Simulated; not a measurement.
MoS2 (P6_3/mmc), relaxed and computed with several functionals (plane waves, PAW).

```json
[
 {"functional": "r²SCAN+D4", "a (Å)": "3.177", "c (Å)": "12.581", "V (Å³/atom)": "18.33", "gap (eV)": "1.05", "ΔH_f (eV/atom)": "-0.99", "electron conductivity mass (mₑ)": "0.72"},
 {"functional": "PBE+D3(BJ)", "a (Å)": "?", "c (Å)": "?", "V (Å³/atom)": "?", "gap (eV)": "?", "ΔH_f (eV/atom)": "?", "electron conductivity mass (mₑ)": "?"},
 {"functional": "LDA", "a (Å)": "3.128", "c (Å)": "12.199", "V (Å³/atom)": "17.23", "gap (eV)": "0.81", "ΔH_f (eV/atom)": "-1.01", "electron conductivity mass (mₑ)": "0.58"}
]
```

Q: What belongs in the gaps?

A: 
- PBE+D3(BJ), a (Å): 3.156
- PBE+D3(BJ), c (Å): 12.128
- PBE+D3(BJ), V (Å³/atom): 17.44
- PBE+D3(BJ), gap (eV): 0.82
- PBE+D3(BJ), ΔH_f (eV/atom): -0.93
- PBE+D3(BJ), electron conductivity mass (mₑ): 0.62

Not the usual ambient phase: MoS2, P6_3/mmc (Mo on 2b, S on 4f). Weakly bound layers, chains or molecules computed without a dispersion correction, so cells and soft constants are ill determined: MoS2, P6_3/mmc (Mo on 2b, S on 4f) with LDA. All cells were relaxed under the symmetry of their starts (and spin orders); stability against distortions was not tested throughout. Rows with no word on spin ran without spin polarisation. Spin–orbit coupling is left out wherever it is not named.

Potentials: the earlier of the program's two PAW sets. The files were generated under PBE; for other functionals the program regenerates the frozen cores, and for LDA and PBEsol the local potential too.

The program is a plane-wave DFT code.

Formation energies count from the lowest solids of the elements computed at the same level, not from gases.
